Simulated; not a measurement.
Computed properties of MgSe

MgSe:
```cif
data_Mg2Se2
_chemical_formula_sum 'Mg2 Se2'
_space_group_name_H-M_alt 'P63mc'
_space_group_IT_number 186
_space_group_name_Hall 'P 6c -2c'
_cell_length_a 4.17183
_cell_length_b 4.17183
_cell_length_c 6.71466
_cell_angle_alpha 90.000
_cell_angle_beta 90.000
_cell_angle_gamma 120.000
loop_
_atom_site_label
_atom_site_type_symbol
_atom_site_symmetry_multiplicity
_atom_site_Wyckoff_symbol
_atom_site_fract_x
_atom_site_fract_y
_atom_site_fract_z
_atom_site_occupancy
Mg1 Mg 2 b 0.66667 0.33333 0.49777 1
Se1 Se 2 b 0.33333 0.66667 0.37723 1
```

Space group P6_3mc (No. 186), wurtzite; conventional cell a = b = 4.172 Å, c = 6.715 Å, α = β = 90.00°, γ = 120.00°.

Method: LDA (plane waves, PAW). Structure relaxed to zero pressure with the same functional. Other levels are named where they apply.

**Cell and energy**

```yaml
volume_per_atom: 25.30 Å³
density: 3.39 g/cm³
Formation energy from the elements (no fitted shifts): -1.24 eV/atom
```

**Electronic structure**

```yaml
band_gap: 2.55 eV (direct)
valence_band_maximum: at Γ
conduction_band_minimum: at Γ
electron_effective_mass: 0.18, 0.19, 0.19 mₑ (principal values)
hole_effective_mass: 0.17, 3.1, 3.1 mₑ (principal values)
```

**Mechanics**

```yaml
Bulk modulus (Birch–Murnaghan fit): 50.7 GPa
Pressure derivative B′: 4.0
```

The first step of the workflow began from a Materials Project structure, measured or hypothetical; the Crystallography Open Database copy checked does not list it. COD files the formula under space group No. 225. Whether it is the stable phase at ambient conditions was not checked. Symmetry was held in the LDA relaxation; its stability against distortions is not shown here. The references are the lowest solids computed at this level, not always the standard phases. Spin–orbit coupling is left out wherever it is not named.

Potentials: the later of the program's two PAW sets.
